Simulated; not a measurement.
The cell comes from COD entry 1539397, which wasn't checked; take it as a given geometry. The listed cell was then made from it by scaling, straining or moving an atom.

An input for YIn: DFT, PBEsol, PAW with the program's default frozen-core files, scalar-relativistic. The PAW files were made with PBE; their cores are remade for this functional.

Command: `dft run input.yaml --threads 1 --pin off --max-ram 3072MiB --backend cpu --events-out ev --progress --plain --runs-dir out` The run took 5.4 s on 1 thread of Arm Neoverse V1 (shared host), peak memory 0.39 GiB.

```yaml
crystal:
  lattice:
    - [3.8226579003, 0.0, 0.0]
    - [0.0, 3.8226579003, 0.0]
    - [0.0, 0.0, 3.8226579003]
  atoms:
    - { symbol: "Y", position: [0.5, 0.5, 0.5] }
    - { symbol: In, position: [0.0, 0.0, 0.0] }
kpoints:
  mp_grid: { grid: [10, 10, 10] }
scf:
  occupations: { method: fermi_dirac, width: 0.03 }
hamiltonian:
  xc: pbesol
  pseudopotentials: { kind: paw }
output:
  forces: true
  stress: true
  eigenvalues: true
  efg: { contact_densities: true }
```

The results part of the log:

```
SCF 1 converged in 6 iterations: F = -9321.520618 eV  dr2 = 3.70e-9
  greatest PAW one-centre occupation: 0.992 electrons in one spin orbital (limit 2), on the Y atom at site 0 (counted from 0), in its partial waves of l = 0
SCF converged after 6 iterations
Free energy (F): -9321.520618 eV
Harris-Foulkes:  -9321.520618 eV  (|F-HF|=5.44e-10)
Internal energy: -9321.517561 eV  (E = F + TS)
E sigma→0 (E₀):  -9321.519089 eV
Entropy (-TS):   -0.003057 eV (-1.528 meV/atom)
Fermi energy:    10.465498 eV
--- Per-component energies (eV) ---
  E_band       = -134.147295
  E_kinetic    = 546.721975
  E_local      = -1681.942567  (includes V_loc(G=0)·N_el)
  E_nonlocal   = 418.217977
  E_hartree    = 618.126362
  E_xc         = -385.414150
  E_vxc        = -298.291533  (∫ρ·V_xc dr)
  E_paw        = -6855.891975  (= ΣΔE_a)
  E_vpaw       = -355.106836  (= ΣTr[D̂ρ^β])
  E_aug_tail   = 0.000028  (compensation charges beyond the density's cutoff)
  E_ewald      = -1981.719886
  E_core_change = 0.384675  (= ΣΔE_core)
  E_smearing   = -0.003057  (= −TS)
  E_closure    = -0.000000  (closes the sum)
  Σ components = -9321.520618   (vs F -9321.520618, Δ=0.00e0)
--- Forces (eV/Å), atoms counted from 1 ---
  atom   1  Y     -0.00000000    -0.00000000    -0.00000000
  atom   2  In     0.00000000     0.00000000     0.00000000
  max |Σ_I F_I| component: 3.16e-30 eV/Å
--- Stress (GPa, compression-positive) ---
       -4.937764       0.000000       0.000000
        0.000000      -4.937764       0.000000
       -0.000000       0.000000      -4.937764
  P = ⅓ Tr σ = -4.9378 GPa (-49.378 kbar)
--- PAW observables at the nuclei: V_zz in 10²¹ V/m², potentials from the cell's mean, atoms counted from 1 ---
  atom   1  Y  V_zz =    +0.000000   η = 0.0000   by run symmetry: forbidden
            electrostatic potential = -5715.919968 V   contact ρ = 443150.203658 e/Å³
  atom   2  In V_zz =    -0.000000   η = 0.0000   by run symmetry: forbidden
            electrostatic potential = -7939.707305 V   contact ρ = 1131388.589670 e/Å³
--- Band table (eV; the first three rows and the last of 56) ---
  k-point 0: bands = ["-32.5986", "-12.5372", "-12.5372", "-12.5372", "-3.8994", "-3.8994", "-3.8272", "-3.8272", "-3.8272", "2.5869", "10.1442", "10.1442", "13.2272", "13.2272", "13.2272", "13.6974"]
  k-point 1: bands = ["-32.5977", "-12.5548", "-12.5360", "-12.5360", "-3.8983", "-3.8885", "-3.8291", "-3.8291", "-3.8266", "2.7076", "9.9887", "10.1802", "12.6338", "12.6338", "12.8594", "13.7026"]
  k-point 2: bands = ["-32.5952", "-12.6005", "-12.5327", "-12.5327", "-3.8954", "-3.8600", "-3.8341", "-3.8341", "-3.8250", "3.0613", "9.3057", "10.2790", "11.9780", "11.9780", "12.7128", "13.7164"]
  k-point 55: bands = ["-32.5695", "-12.6727", "-12.6727", "-12.6727", "-3.8754", "-3.8754", "-3.8754", "-3.7201", "-3.7201", "7.7388", "8.0792", "8.0792", "8.0792", "13.8995", "13.8995", "13.8995"]
```
